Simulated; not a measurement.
CuCl:
```xyz
2
Lattice="0.0000 2.6787 2.6787 2.6787 0.0000 2.6787 2.6787 2.6787 0.0000" Properties=species:S:1:pos:R:3 pbc="T T T"
Cu     0.0000     0.0000     0.0000
Cl     4.0181     4.0181     4.0181
```

Tensor components refer to the Cartesian frame of this cell.

Task: Give the high-frequency dielectric tensor and the Born effective charge tensors of the independent atoms from DFPT, r²SCAN (plane waves, PAW).

Result: 
ε∞:
```
4.50  0.00  0.00
0.00  4.50  0.00
0.00  0.00  4.50
```
Z* of atom 1 (Cu), rows: field, columns: displacement, in e:
```
1.03  0.00  0.00
0.00  1.03  0.00
0.00  0.00  1.03
```
Z* of atom 2 (Cl), rows: field, columns: displacement, in e:
```
-1.03   0.00   0.00
 0.00  -1.03   0.00
 0.00   0.00  -1.03
```

Static charges for comparison (Bader): Cu1 +0.64, Cl2 -0.64 e. Born charges measure polarisation by displacement and can exceed these by far.

Space group F-43m (zinc blende). Symmetry was held in the r²SCAN relaxation; phonons on a q-mesh show no instability. The run is not spin-polarised.

Potentials: the earlier of the program's two PAW sets.
